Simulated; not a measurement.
## How far is this Sb6Au from the hull?

Theory: DFT PBE, scalar-relativistic, plane waves, PAW. Settings: cutoff 420 eV, Γ-centred meshes spaced at most about 0.3 Å⁻¹, and about 0.25 Å⁻¹ or finer for metals (2π included), Gaussian smearing. No spin polarisation.

Energies over the elements count from the elements' standard structures at the same level, with no fitted energy shifts.

All energies are static (0 K, no zero-point motion). Spin–orbit coupling, which can matter for Au and Sb, is left out.

The competitors are the elements and 3 reference phases of this chemical system (from databases or known types: Sb2Au, Sb3Au, SbAu3), relaxed at the same level; other known phases may be missing.

The candidate was reached from: ordered vacancies on the cation sites of rhenium trioxide.

```
Sb Au
1.0
     0.00000    5.04705    5.04705
     5.04705    0.00000    5.04705
     5.04705    5.04705    0.00000
Sb Au
6 1
Direct
  0.72038 0.27962 0.27962
  0.27962 0.72038 0.72038
  0.27962 0.72038 0.27962
  0.72038 0.27962 0.72038
  0.27962 0.27962 0.72038
  0.72038 0.72038 0.27962
  0.00000 0.00000 0.00000
```

Question: Is it stable, and against what?

Answer: Not stable. Its formation energy is 0.401 eV/atom. The lowest competing mixture at this composition is this:

| phase | space group | source | share of atoms | ΔE_f (eV/atom) |
| --- | --- | --- | --- | --- |
| Sb | - | element | 0.5714 | -0.0015 |
| Sb2Au | Pa-3 (No. 205) | Materials Project | 0.4286 | -0.072 |

The lowest database cell of Sb (-0.0015) lies slightly below the reference, hence the non-zero entry.

The mixture lies at -0.032 eV/atom, and the candidate lies 0.43 eV/atom above it. The candidate matches no cell in the subsets of the Crystallography Open Database and the Materials Project at hand. The margin is far too high for a likely synthesis.
